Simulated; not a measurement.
MgBeS$_{2}$ in space group P3m1 (No. 156; Be on 1b, S on 1b, Mg on 1c, S on 1c) at seven volumes, plane-wave PAW PBEsol, shape and atoms relaxed at each. One row is withheld.

| V (Å³/atom) | P (GPa) |
|---|---|
| 16.540 | 7.82 |
| 17.086 | 4.82 |
| 17.631 | 2.24 |
| 18.176 | 0.01 |
| 18.721 | ? |
| 19.267 | -3.60 |
| 19.812 | -5.05 |

Problem. Fit the shown pressures and predict the withheld one.

Solution. Third-order Birch–Murnaghan: P = (3/2)B₀(x^(7/2) − x^(5/2))[1 + (3/4)(B′ − 4)(x − 1)] with x = (V₀/V)^(2/3). Least squares on the six rows gives V₀ = 18.178 Å³/atom, B₀ = 69.15 GPa, B′ = 3.82. At V = 18.721, x = 0.9806 and P = -1.92 GPa. The run itself gave -1.93 GPa.

The start of the workflow was typed in or built on a structure type; neither database checked (COD, Materials Project) lists it. Its standing as an ambient phase is unchecked. The PBEsol relaxation kept the symmetry of its start; its stability against distortions is not shown here. The volume moved by 19 % from the start of the relaxation.

Potentials: the earlier of the program's two PAW sets. The files were generated under PBE; for other functionals the program regenerates the frozen cores, and for LDA and PBEsol the local potential too.
